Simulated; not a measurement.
Two states of Mn6SnPdN2

```yaml
crystal:
  lattice:
    - [4.08410, -0.00548, 0.00444]
    - [-0.00548, 4.09244, 0.01335]
    - [0.00957, 0.02879, 8.76823]
  atoms:
    - { symbol: Sn, position: [0.52739, 0.04706, 0.12087] }
    - { symbol: Mn, position: [0.54372, 0.60377, 0.37049] }
    - { symbol: Mn, position: [0.98714, 0.09266, 0.36229] }
    - { symbol: Mn, position: [0.95273, 0.54401, 0.10454] }
    - { symbol: N, position: [0.96996, 0.62159, 0.37865] }
    - { symbol: Pd, position: [0.75486, 0.01519, 0.89097] }
    - { symbol: Mn, position: [0.19592, 0.05164, 0.64234] }
    - { symbol: Mn, position: [0.23343, 0.57068, 0.85852] }
    - { symbol: Mn, position: [0.71540, 0.52940, 0.67724] }
    - { symbol: N, position: [0.26072, 0.57672, 0.65450] }
```

The numbers come from plane-wave PAW DFT: r2SCAN, 500 eV, 5×5×2 (shifted by 0, 0, 0.5 steps) k points, fermi-dirac occupations (width 0.1 eV). Nothing was relaxed.

State A: Mn2 down, Mn3 up, Mn4 up, Mn7 down, Mn8 down, Mn9 up (collinear spin). State B: Mn2 up, Mn3 down, Mn4 up, Mn7 up, Mn8 down, Mn9 up (collinear spin).

Question: Which state is lower, and how do they differ?

Answer: State A is lower by 5.5 meV an atom at zero smearing; in free energy at this smearing B lies +6.1 meV an atom from A. So small a gap isn't resolved on this mesh where a state is a metal.

```
state  free energy (meV/atom)  largest moment in a small sphere (μB)  net moment (μB/cell)  gap on mesh (eV)  pressure (GPa)  largest force (eV/Å)
    A                     0.0                                   3.75                  0.06             metal             5.6                  6.64
    B                     6.1                                   3.71                  7.77             metal             5.5                  6.61
```

Origin: two films stacked, so it need not be a known compound. Caveats: semilocal functionals often miss the gap of such magnets; the k mesh is coarse if the cell is a metal; atoms or cell far from equilibrium.

Timing: of two timed runs behind this (inputs of 10 atoms), the shorter took 66 s of wall time and the longer 1.9 min, on 2 threads (processor not recorded). Launch command: `dft run input.yaml --threads 2 --pin off --max-ram 5120MiB --backend cpu --events-out ev --progress --plain --runs-dir out`. The program was a development build.
